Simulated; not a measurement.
All numbers below come from DFT PBE, scalar-relativistic, plane waves, PAW. All cells share a 420 eV cutoff and Γ-centred k meshes spaced about 0.3 Å⁻¹ or finer (0.25 for metals, 2π included). No spin polarisation.

A search for TaCl3F relaxed 28 candidates briefly (structure types from databases with the species swapped and cells proposed by chemical analogy, of up to 10 atoms) and refined the best few, then tested the leader with random kicks.

Energies over the elements count from the elements' standard structures at the same level (Cl₂, F₂ as molecules), with no fitted energy shifts.

**Question.** Which structure came out lowest?

**Answer.** Space group Cm (No. 8), monoclinic, a = 13.268 Å, b = 6.774 Å, c = 9.097 Å, β = 132.4°. Ta is surrounded by 1 F at 1.88 Å, 5 Cl at 2.32–2.53 Å and 1 Ta at 2.96 Å; around Cl on a site of symmetry 1 lies 1 Ta at 2.32 Å; Cl on a site of symmetry m has 2 Ta at 2.44 Å; Cl on a second site of symmetry m has 2 Ta at 2.44 Å; F is surrounded by 1 Ta at 1.88 Å; 2 more sites not described. It came from a cell proposed by chemical analogy (Cm). The next of the refined candidates lies 71 meV/atom higher. Its energy over the elements is −1.803 eV/atom, and it has a gap of 1.63 eV on the mesh. Its phonons weren't computed. With its atoms moved at random it came back.

```
CELL_PARAMETERS angstrom
6.63419 -3.38678 0.00000
6.63419 3.38678 0.00000
-6.12867 0.00000 6.72231
ATOMIC_POSITIONS crystal
Ta 0.21448 0.77746 0.99493
Ta 0.77746 0.21448 0.99493
Cl 0.01055 0.51174 0.74824
Cl 0.51174 0.01055 0.74824
Cl 0.00906 0.00906 0.79529
Cl 0.98455 0.98455 0.19637
Cl 0.49906 0.49906 0.18090
Cl 0.52014 0.52014 0.83758
F 0.40920 0.96577 0.19576
F 0.96577 0.40920 0.19576
```

It is the lowest that this search found, not a proven ground state; larger cells weren't tried, and a mixture of other phases may lie lower. Weakly bound directions are ill-defined at this level, which has no dispersion term. Spin–orbit coupling, which can matter for Ta, is left out. Kohn–Sham gaps at this level usually fall short of measured ones. The runs of the search kept here took about 280 CPU minutes on Arm Neoverse V1, a shared host. Some candidate types were left out of the draw beforehand, so a known form may be missing.
